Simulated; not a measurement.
A distorted cell of NbAs (NbAs type, space group I4_1md):

```yaml
crystal:
  lattice:
    - [-1.82488, 1.82488, 6.17229]
    - [1.82488, -1.82488, 6.17229]
    - [1.82488, 1.82488, -6.17229]
  atoms:
    - { symbol: Nb, position: [0.99925, 0.99925, 0.00000] }
    - { symbol: Nb, position: [0.74925, 0.24925, 0.50000] }
    - { symbol: As, position: [0.41675, 0.41675, 0.00000] }
    - { symbol: As, position: [0.16675, 0.66675, 0.50000] }
```

All values below come from PBE (plane waves to 420 eV, PAW, scalar-relativistic). k mesh 19×19×19 (Γ-centred), Fermi-Dirac smearing 0.05 eV. Energies are smeared free energies. Compression counts positive. At this level the bands of NbAs touch or barely overlap. NbAs is run without spin polarisation. NbAs was relaxed with its symmetry unable to fall. Relaxed NbAs has the space group of a phase filed in the COD or a table of measured cells, and wasn't matched to it further.

Problem. What is the stress tensor (GPa)?

Solution. 
```
  -18.2      0.0      0.0
    0.0    -18.2      0.0
    0.0      0.0    -15.6
```
The pressure, a third of the trace, is -17.4 GPa.

Problem. It is the relaxed cell scaled evenly to V/V₀ = 1.160, atoms relaxed where free. What is its energy relative to the relaxed cell?

Solution. 176 meV/atom.

(Under strain, the slope of the energy per volume gives the stress and its curvature an elastic modulus.)
